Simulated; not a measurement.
GaN in space group Pm-3n (No. 223; Ga on 6c, N on 6d) under volume change, r²SCAN in a plane-wave PAW code, scaled uniformly.

```csv
V (Å³/atom),E − E(relaxed) (meV/atom),P (GPa),gap on the k-mesh (eV)
12.680,65.1,18.08,2.14
13.098,?,?,?
13.516,6.5,5.09,1.96
13.934,0.0,0.00,1.86
14.352,5.8,-4.34,1.76
14.770,?,?,?
15.188,47.3,-11.18,1.53
```

Fill in the missing entries.


- 13.098, E − E(relaxed) (meV/atom): 27.3
- 13.098, P (GPa): 11.07
- 13.098, gap on the k-mesh (eV): 2.05
- 14.770, E − E(relaxed) (meV/atom): 22.1
- 14.770, P (GPa): -8.04
- 14.770, gap on the k-mesh (eV): 1.64

What does a third-order Birch–Murnaghan fit give for V₀, B₀ and B′?

V₀ = 13.93 Å³/atom, B₀ = 156 GPa, B′ = 4.3.

How does the gap respond to pressure near equilibrium?

dE_g/d ln V ≈ -3.4 eV, so dE_g/dP = −(dE_g/d ln V)/B₀ ≈ 22 meV/GPa (for the gap sampled on this mesh).

The start of the workflow was typed in or built on a structure type; neither database checked (COD, Materials Project) lists it. It is not the phase usual at ambient conditions (wurtzite, space group No. 186), nor the metastable zinc-blende form (No. 216). Symmetry was held in the r²SCAN relaxation; whether a distortion lowers the energy is not shown. Spin–orbit coupling is left out wherever it is not named.

Potentials: the later of the program's two PAW sets.
